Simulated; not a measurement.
W₂CCl₂:
```
CELL_PARAMETERS angstrom
      3.09049     0.00000     0.00000
     -1.54524     2.67644     0.00000
      0.00000     0.00000    39.00000
ATOMIC_POSITIONS crystal
  Cl 0.00000 0.00000 0.42177
  W  0.66667 0.33333 0.46994
  C  0.00000 0.00000 0.50000
  W  0.33333 0.66667 0.53006
  Cl 0.00000 0.00000 0.57823
```
The layer is periodic in x and y and isolated along z.

Relaxed with r²SCAN+D4. Special points in fractions of this cell's reciprocal vectors: Γ (0.000, 0.000, 0.000); M (0.500, 0.000, 0.000); K (0.333, 0.333, 0.000).

Task: List the band energies nearest the Fermi level at these points for r²SCAN+D4 with spin–orbit coupling in a plane-wave PAW code.

Result: In eV from the Fermi level; about four levels below and three above (degenerate sets whole), none deeper than 8.9 eV; points with the same levels are listed once.

```tsv
k	below	above
Γ	-0.50 -0.50 -0.24 -0.24	1.37 1.37 1.45 1.45
M	-4.31 -4.31 -4.04 -4.04	0.34 0.34 1.11 1.11
K	-2.17 -2.17 -1.92 -1.92	0.45 0.45 0.86 0.86
```

Space group P-3m1 (M2XT2 MXene (hcp sites)-type). The layer was typed in or built on a layer type; whether it exists free-standing was not checked. The cell was relaxed with r²SCAN+D4 under the symmetry of its start; whether a distortion lowers the energy is not shown. The run is not spin-polarised.

Potentials: the later of the program's two PAW sets.
